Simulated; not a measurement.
SiSe$_{2}$:
```cif
data_Se8Si4
_chemical_formula_sum 'Si4 Se8'
_space_group_name_H-M_alt 'Ibam'
_space_group_IT_number 72
_space_group_name_Hall '-I 2 2c'
_cell_length_a 5.85947
_cell_length_b 9.48383
_cell_length_c 5.83809
_cell_angle_alpha 90.000
_cell_angle_beta 90.000
_cell_angle_gamma 90.000
loop_
_atom_site_label
_atom_site_type_symbol
_atom_site_symmetry_multiplicity
_atom_site_Wyckoff_symbol
_atom_site_fract_x
_atom_site_fract_y
_atom_site_fract_z
_atom_site_occupancy
Si1 Si 4 a 0.00000 0.00000 0.25000 1
Se1 Se 8 j 0.27734 0.37367 0.00000 1
```
(The calculation used a cell of 6 atoms; values per cell refer to that cell.)

Relaxed at zero pressure with the unnamed program at the PBE+D3(BJ) level (PAW).

Problem. The volume is lowered by 6 % and shape and atoms relax at that volume. What pressure results, and how do the axes share the change?

Solution. 1.0 GPa; a -1.6 %, b -3.8 %, c -0.7 %; the energy rises by 4 meV/atom.

Problem. Give the new structure.

Solution. 
Space group Ibam (No. 72); a = 5.764 Å, b = 9.127 Å, c = 5.797 Å, α = β = γ = 90.00°

```
atom  site  symmetry       x       y       z
----  ----  --------  ------  ------  ------
Si      4a       222  0.0000  0.0000  0.2500
Se      8j       ..m  0.2703  0.3707  0.0000
```

The phase is kept; no other phase was compared at this pressure.

Symmetry was held in the PBE+D3(BJ) relaxation; of distortions, only those at the zone centre were tested.

Potentials: the later of the program's two PAW sets.
